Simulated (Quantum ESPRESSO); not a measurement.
CsCaCl₃, space group I4/mcm (No. 140):

```
CaCsCl3
1.0
   -3.81320     3.81320     5.45101
    3.81320    -3.81320     5.45101
    3.81320     3.81320    -5.45101
Cs Ca Cl
2 2 6
Direct
  0.75000   0.25000   0.50000
  0.25000   0.75000   0.50000
  0.00000   0.00000   0.00000
  0.50000   0.50000   0.00000
  0.72405   0.22405   0.94810
  0.27595   0.77595   0.05190
  0.22405   0.27595   0.50000
  0.77595   0.72405   0.50000
  0.25000   0.25000   0.00000
  0.75000   0.75000   0.00000
```
Geometry: a computed entry of the Materials Project; it was not checked against measured cells. It is CsCaCl3 in I4/mcm; whether this form has been observed was not checked. Stability against distortions was not tested.

```csv
site,Wyckoff letter,site symmetry
Cs,b,-42m
Ca,c,4/m
Cl1,h,m2m
Cl2,a,422
```

Cores are frozen. Against all-electron runs on small test molecules, this scheme's |Vzz| missed by −3 to −9 % on Cl. Cs, Ca had no test against all-electron runs. Spin–orbit coupling is left out, a limit on Cs.

Q: Where does symmetry force the field gradient to vanish or to be axial, and what does PBE PAW (JTH datasets; density from pw.x of a modified build of Quantum ESPRESSO, gradients reconstructed from it by a script) give?

A: 
| site | by symmetry | Vzz (a.u.) | η_Q |
|---|---|---|---|
| Cs | axial, η = 0 (an axis of order 3 or more) | -0.108 | 0.00 |
| Ca | axial, η = 0 (an axis of order 3 or more) | 0.022 | 0.00 |
| Cl1 | η is free | 0.412 | 0.05 |
| Cl2 | axial, η = 0 (an axis of order 3 or more) | 0.419 | 0.00 |
